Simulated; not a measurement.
B in space group I4_132 (No. 214; B on 8a), PBEsol (plane waves, PAW): ε∞ = 8.46, cell volume 49.71 Å³. Infrared-active transverse modes:

```json
[
 {"ω_TO (cm⁻¹)": "452.2", "oscillator strength S_xx (e²/amu)": "0.009004"}
]
```

Problem. Compute the static dielectric constant.

Solution. Each mode adds (4.921e7/V) S/ω²: 0.04. So ε0 = 8.50.

Problem. What LO frequency does the Lyddane–Sachs–Teller relation give?

Solution. ω_LO = ω_TO √(ε0/ε∞) = 453 cm⁻¹.

The start of the workflow was typed in or built on a structure type; neither database checked (COD, Materials Project) lists it. It is not the phase usual at ambient conditions (space group No. 166). Symmetry was held in the PBEsol relaxation; phonons on a q-mesh show weakly imaginary modes.

Potentials: the earlier of the program's two PAW sets. The files were generated under PBE; for other functionals the program regenerates the frozen cores, and for LDA and PBEsol the local potential too.
